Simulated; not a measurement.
Cs$_{2}$MnCl$_{4}$:
```cif
data_Cl8Cs4Mn2
_chemical_formula_sum 'Cs4 Mn2 Cl8'
_space_group_name_H-M_alt 'I4/mmm'
_space_group_IT_number 139
_space_group_name_Hall '-I 4 2'
_cell_length_a 5.14392
_cell_length_b 5.14392
_cell_length_c 16.95142
_cell_angle_alpha 90.000
_cell_angle_beta 90.000
_cell_angle_gamma 90.000
loop_
_atom_site_label
_atom_site_type_symbol
_atom_site_symmetry_multiplicity
_atom_site_Wyckoff_symbol
_atom_site_fract_x
_atom_site_fract_y
_atom_site_fract_z
_atom_site_occupancy
Cs1 Cs 4 e 0.00000 0.00000 0.35666 1
Mn1 Mn 2 a 0.00000 0.00000 0.00000 1
Cl1 Cl 4 e 0.00000 0.00000 0.14854 1
Cl2 Cl 4 c 0.00000 0.50000 0.00000 1
```
(The calculation used a cell of 7 atoms; values per cell refer to that cell.)
The run is spin-polarised, in the one order tried: ferromagnetic.

Relaxed at zero pressure with r²SCAN in a plane-wave PAW code.

Q: The volume is raised by 9 % and shape and atoms relax at that volume. What pressure results, and how do the axes share the change?

A: -1.2 GPa; a 2.4 %, b 2.4 %, c 3.9 %; the energy rises by 13 meV/atom.

Q: The gap sampled on the k-mesh is 2.58 eV before. And after?

A: 2.91 eV.

Q: Give the new structure.

A: 
Space group I4/mmm (No. 139); a = b = 5.2695 Å, c = 17.6066 Å, α = β = γ = 90.00°

| atom | site | symmetry | x | y | z |
|---|---|---|---|---|---|
| Cs | 4e | 4mm | 0.0000 | 0.0000 | 0.3621 |
| Mn | 2a | 4/mmm | 0.0000 | 0.0000 | 0.0000 |
| Cl | 4e | 4mm | 0.0000 | 0.0000 | 0.1423 |
| Cl | 4c | mmm. | 0.0000 | 0.5000 | 0.0000 |

The phase is kept; no other phase was compared at this pressure.

The first step of the workflow began from a Materials Project structure, measured or hypothetical; the Crystallography Open Database copy checked does not list it. Whether it is the stable phase at ambient conditions was not checked. Symmetry was held in the r²SCAN relaxation; whether a distortion lowers the energy is not shown. Magnetic state: ferromagnetic, the only order run, not a proven ground state. The cell computed holds one magnetic atom, so no antiferromagnetic order was within reach. Other orbital occupations within this spin state were not tried. No Hubbard U is applied. Spin–orbit coupling is left out wherever it is not named.

Potentials: the later of the program's two PAW sets.
